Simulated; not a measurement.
Input:

NiSi (space group P2_13)

```
NiSi
1.0
    4.46807     0.00000     0.00000
    0.00000     4.46807     0.00000
    0.00000     0.00000     4.46807
Si Ni
4 4
Direct
  0.65354   0.15354   0.34646
  0.84646   0.84646   0.84646
  0.15354   0.34646   0.65354
  0.34646   0.65354   0.15354
  0.35096   0.85096   0.64904
  0.14904   0.14904   0.14904
  0.85096   0.64904   0.35096
  0.64904   0.35096   0.85096
```

This relaxed cell (volume V₀) is scaled evenly in all directions, its shape held. The atoms relax within the cell's symmetry.

Calculation: PBEsol (plane waves to 420 eV, PAW, scalar-relativistic). k mesh 11×11×11 (Γ-centred), Fermi-Dirac smearing 0.05 eV. The energy includes the smearing's −TS. Compression counts positive. NiSi is run without spin polarisation. NiSi was relaxed with its symmetry unable to fall. This structure of NiSi comes from the Materials Project and wasn't matched to a measured cell, so whether it has been observed is unchecked; the measured ambient cells at hand have space group No. 62. The zero of ΔE is the relaxed starting cell.

The scan covers V/V₀ from 0.900 to 1.100 in 9 points.

Q: What is the fitted pressure derivative B₀′?

A: 4.8.

Q: What bulk modulus B₀ follows from a third-order Birch-Murnaghan fit?

A: 199 GPa.

(A scan under strain: stresses follow from slopes of the energy per volume, elastic moduli from its curvatures.)
